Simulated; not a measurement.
Structure search for Ta2In

These are results of an electronic-structure code, DFT PBE, scalar-relativistic, plane waves, PAW, not measurements. Settings: cutoff 420 eV, Γ-centred meshes spaced at most about 0.3 Å⁻¹, and about 0.25 Å⁻¹ or finer for metals (2π included), Gaussian smearing. No spin polarisation.

Formation energies are uncorrected and refer to the elements' standard structures at the same level.

Temperature and zero-point effects are left out. The comparison covers the computed candidates alone. For metals, differences of a few meV/atom aren't resolved. Spin–orbit coupling, which can matter for Ta, is left out.

Invented guesses were relaxed alike, and ends that match in structure were merged. ΔE counts from the first row. Coordination counts all near atoms (those within 1.25 times the shortest distance at each site; a plus sign parts nearer from farther groups; a slash parts the counts of unlike sites). The ends were matched against large subsets of the Crystallography Open Database and the Materials Project, so a missing match doesn't prove that a structure is unreported.

| # | reached from | type and space group | atoms | Å³/atom | coordination | ΔE (meV/atom) | gap on mesh (eV) | in databases |
| --- | --- | --- | --- | --- | --- | --- | --- | --- |
| 1 | Al2Os type (I4/mmm) | MoSi2 (C11b), I4/mmm (No. 139) | 3 | 19.5 | Ta 9+5, In 10+4 | 0 | 0.00 | no match |
| 2 | a cell proposed by chemical analogy | Cmme (No. 67) | 6 | 19.9 | Ta 8+6, In 14 | 22 | 0.00 | no match |
| 3 | a cell proposed by chemical analogy | P4/nmm (No. 129) | 6 | 20.0 | Ta 10/9+1, In 9+5 | 29 | 0.00 | no match |
| 4 | a cell proposed by chemical analogy | Ni2In, P6_3/mmc (No. 194) | 6 | 19.1 | Ta 11/14, In 11 | 132 | 0.00 | no match |
| 5 | random cell | P6/mmm (No. 191) | 3 | 19.5 | Ta 11, In 14 | 148 | 0.00 | no match |

The lowest: Space group I4/mmm (No. 139), tetragonal, a = 3.512 Å, c = 9.474 Å. Ta has 4 Ta at 2.81 Å, 5 In at 3.01–3.03 Å and 5 Ta at 3.42–3.51 Å; In is surrounded by 10 Ta at 3.01–3.03 Å and 4 In at 3.51 Å. Its energy over the elements is +0.13 eV/atom. The separate elements lie lower, so it is unstable against them. An observed structure of this formula, if there is one, may be missing.

```
Ta In
1.0
    -1.75598    1.75598    4.73697
     1.75598   -1.75598    4.73697
     1.75598    1.75598   -4.73697
Ta In
2 1
Direct
  0.31973 0.31973 0.00000
  0.68027 0.68027 0.00000
  0.00000 0.00000 0.00000
```

The second: Space group Cmme (No. 67), orthorhombic, a = 3.433 Å, b = 4.873 Å, c = 14.277 Å. Ta on its first site is surrounded by 2 Ta at 2.79 Å, 2 In at 2.98 Å, 4 Ta at 2.98 Å, 4 Ta at 3.28–3.43 Å and 2 In at 3.44 Å; Ta on its second site has 8 Ta at 2.79–2.98 Å and 6 Ta at 3.28–3.43 Å; around In lie 2 Ta at 2.98 Å, 4 In at 2.98 Å, 2 In at 3.23 Å, 2 In at 3.43 Å, 2 Ta at 3.44 Å and 2 In at 3.66 Å. Counting all near atoms, the first has Ta 9+5, In 10+4 and the second has Ta 8+6, In 14. Cells relaxed within their symmetry can be saddle points. Some structure types and database cells were kept out of the candidates from the start, so a known form may be missing.
